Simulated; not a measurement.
**Ta₂Se, first-principles data**

Ta2Se:
```cif
data_Se2Ta4
_chemical_formula_sum 'Ta4 Se2'
_space_group_name_H-M_alt 'P4/nmm :1'
_space_group_IT_number 129
_space_group_name_Hall 'P 4ab 2ab -1ab'
_cell_length_a 3.38930
_cell_length_b 3.38930
_cell_length_c 10.67242
_cell_angle_alpha 90.000
_cell_angle_beta 90.000
_cell_angle_gamma 90.000
loop_
_space_group_symop_operation_xyz
  'x, y, z'
  '-y+1/2, x+1/2, z'
  '-x, -y, z'
  'y+1/2, -x+1/2, z'
  'x+1/2, -y+1/2, -z'
  '-y, -x, -z'
  '-x+1/2, y+1/2, -z'
  'y, x, -z'
  '-x+1/2, -y+1/2, -z'
  'y, -x, -z'
  'x+1/2, y+1/2, -z'
  '-y, x, -z'
  '-x, y, z'
  'y+1/2, x+1/2, z'
  'x, -y, z'
  '-y+1/2, -x+1/2, z'
loop_
_atom_site_label
_atom_site_type_symbol
_atom_site_symmetry_multiplicity
_atom_site_Wyckoff_symbol
_atom_site_fract_x
_atom_site_fract_y
_atom_site_fract_z
_atom_site_occupancy
Ta1 Ta 2 c 0.00000 0.50000 0.22417 1
Ta2 Ta 2 c 0.50000 0.00000 0.07149 1
Se1 Se 2 c 0.50000 0.00000 0.34080 1
```

Space group P4/nmm (No. 129); conventional cell a = b = 3.3893 Å, c = 10.6724 Å, α = β = γ = 90.00°.

Method: plane-wave PAW PBE. The cell and atoms are relaxed at this level. Other levels are named where they apply.

**Cell and energy**

```yaml
volume_per_atom: 20.43 Å³
density: 11.94 g/cm³
Formation energy from the elements (no fitted shifts): -0.45 eV/atom
```

**Electronic structure**

```yaml
electronic_character: metallic (no gap)
Density of states at the Fermi level: 0.82 states/eV per atom (mean over ±0.08 eV)
```

The first step of the workflow began from a Materials Project structure, measured or hypothetical; the Crystallography Open Database files this formula in space group No. 129, but the cells were not matched. Its standing as an ambient phase is unchecked. The cell was relaxed with PBE under the symmetry of its start; its stability against distortions is not shown here. The run is not spin-polarised. A crystal of weakly bound layers computed without a dispersion correction: the cell and the soft elastic constants depend strongly on that. The references are the lowest solids computed at this level, not always the standard phases. Scalar-relativistic: spin–orbit coupling is off unless named, which matters more the heavier the elements.

Potentials: the later of the program's two PAW sets.
